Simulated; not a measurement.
A: WS₂ (2H-MoS2 type, space group P6_3/mmc), a = b = 3.154 Å, c = 12.137 Å, α = β = 90.00°, γ = 120.00°
B: hypothetical Ta2N (anti-CdI2 type), a = b = 3.0749 Å, c = 4.8509 Å, α = β = 90.00°, γ = 120.00°
C: Bi (A7 type, space group R-3m), a = 4.5332 Å, b = 4.5332 Å, c = 11.6537 Å, α = 90.00°, β = 90.00°, γ = 120.00°

Scan: energy against volume (even scaling of the relaxed cell, symmetry kept). One method and one kind of scan serve all of them; meshes and ranges differ. All were relaxed with their symmetry unable to fall. Spin-orbit coupling is left out. Ta2N is run without spin polarisation. Ta2N was placed on the CdI2 prototype; in this space group it isn't among the measured cells at hand, so it is a hypothetical phase, unless it forms under other conditions. WS2 is run without spin polarisation.

Problem. Rank these by bulk modulus at fixed cell shape (fitted) (highest first), as PBE-D3(BJ) (plane waves to 420 eV, PAW, scalar-relativistic) gives it.

Solution. B (287 GPa), A (80.6 GPa), C (40.4 GPa)

(A scan under strain: stresses follow from slopes of the energy per volume, elastic moduli from its curvatures.)
